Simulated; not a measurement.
A starting guess for In$_{2}$Se$_{3}$:

```
CELL_PARAMETERS angstrom
      4.05000     0.00000     0.00000
     -2.02500     3.50740     0.00000
      0.00000     0.00000    19.18000
ATOMIC_POSITIONS crystal
  Se 0.66667 0.33333 0.00000
  In 0.00000 0.00000 0.06569
  Se 0.33333 0.66667 0.14859
  In 0.33333 0.66667 0.28154
  Se 0.66667 0.33333 0.34463
  Se 0.00000 0.00000 0.50000
  In 0.33333 0.66667 0.56569
  Se 0.66667 0.33333 0.64859
  In 0.66667 0.33333 0.78154
  Se 0.00000 0.00000 0.84463
```

### Question
What pressure and largest force component does the unnamed program at the PBE+D3(BJ) level (PAW) find here?

### Answer
1.3 GPa and 0.74 eV/Å.

### Question
Cell and atoms are relaxed under the start's symmetry. What changes?

### Answer
The volume grows by 0.2 % and the energy changes by -9 meV/atom; space group P3m1. Structure at the end of this first relaxation, on a coarse k-mesh:
```
CELL_PARAMETERS angstrom
      4.05378     0.00000     0.00000
     -2.02689     3.51068     0.00000
      0.00000     0.00000    19.17646
ATOMIC_POSITIONS crystal
  Se 0.66667 0.33333 0.99646
  In 0.00000 0.00000 0.06722
  Se 0.33333 0.66667 0.15196
  In 0.33333 0.66667 0.28495
  Se 0.66667 0.33333 0.34878
  Se 0.00000 0.00000 0.49296
  In 0.33333 0.66667 0.56368
  Se 0.66667 0.33333 0.64842
  In 0.66667 0.33333 0.78142
  Se 0.00000 0.00000 0.84507
```

The start of the workflow was typed in or built on a structure type; neither database checked (COD, Materials Project) lists it. COD files the formula under space group No. 160, 166, 169, 170. Whether it is the stable phase at ambient conditions was not checked. The PBE+D3(BJ) relaxation kept the symmetry of its start; whether a distortion lowers the energy is not shown.

Potentials: the later of the program's two PAW sets.
